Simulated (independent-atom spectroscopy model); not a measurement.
Calculated: angle-resolved photoelectron peak ratio of a uniform film on a substrate, with effective attenuation lengths from TPP-2M inelastic mean free paths (nominal band gaps) corrected for elastic scattering by the single-scattering albedo, Dirac-Hartree-Slater cross sections, magic-angle geometry in the dipole approximation. Angles are from the surface normal. Film WSe₂ (8.94 g/cm³) on SiC (3.21 g/cm³), photon energy 5414.7 eV, peaks W 3d5/2 (film) and Si 1s (substrate).

Attenuation lengths: 4.35 nm for the film peak in the film, 4.32 nm for the substrate peak in the film and 5.94 nm in the substrate.

Q: The model is R = R∞·[1 − exp(−d/(L_f cos θ))]/exp(−d/(L_s cos θ)), with L_f and L_s the lengths of the film and substrate peaks in the film, and R∞ = 0.8893 the ratio of the two bulk signals. How thick is the film?

| emission angle (°) | film/substrate ratio |
| --- | --- |
| 0 | 0.257 |
| 10 | 0.261 |
| 20 | 0.275 |
| 30 | 0.302 |
| 40 | 0.349 |
| 45 | 0.384 |
| 50 | 0.430 |
| 55 | 0.495 |

A: d = 1.1 nm. At normal emission 1 − exp(−d/L_f) = 0.224 and exp(−d/L_s) = 0.775, which gives R ≈ 0.257.
